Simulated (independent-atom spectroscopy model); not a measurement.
## X-ray reflectivity of CeO₂ / SrTiO₃

Calculated: specular X-ray reflectivity by Parratt recursion with Névot-Croce roughness and Henke factors; no beam divergence or background; θ is the grazing angle of incidence, not 2θ. Photon energy 6930.3 eV; layers from the top.

| layer | density (g/cm³) | thickness (nm) | roughness of its top (nm) |
| --- | --- | --- | --- |
| CeO₂ | 6.69 | 14 | 0.26 |
| SrTiO₃ | 5.12 | substrate | 0.59 |

| θ (°) | log₁₀ R |
| --- | --- |
| 0.1 | -0.04 |
| 0.15 | -0.06 |
| 0.2 | -0.09 |
| 0.25 | -0.13 |
| 0.3 | -0.18 |
| 0.35 | -0.30 |
| 0.4 | -0.56 |
| 0.45 | -0.87 |
| 0.5 | -1.27 |
| 0.55 | -1.63 |
| 0.6 | -1.79 |
| 0.65 | -1.85 |
| 0.7 | -1.96 |
| 0.75 | -2.14 |
| 0.8 | -2.38 |
| 0.85 | -2.58 |
| 0.9 | -2.67 |
| 0.95 | -2.67 |
| 1 | -2.70 |
| 1.05 | -2.79 |
| 1.1 | -2.95 |
| 1.15 | -3.13 |
| 1.2 | -3.26 |
| 1.25 | -3.29 |
| 1.3 | -3.28 |
| 1.35 | -3.30 |
| 1.4 | -3.37 |
| 1.45 | -3.50 |
| 1.5 | -3.64 |
| 1.55 | -3.75 |
| 1.6 | -3.77 |
| 1.65 | -3.76 |
| 1.7 | -3.78 |
| 1.75 | -3.83 |
| 1.8 | -3.94 |
| 1.85 | -4.05 |
| 1.9 | -4.14 |
| 1.95 | -4.18 |
| 2 | -4.18 |
| 2.05 | -4.19 |

The reflectivity stays below one half from 0.4° on. Away from its ends the grid shows no minima deeper than 0.02 in log₁₀ R, and log₁₀ R is -4.2 at 2.05°.
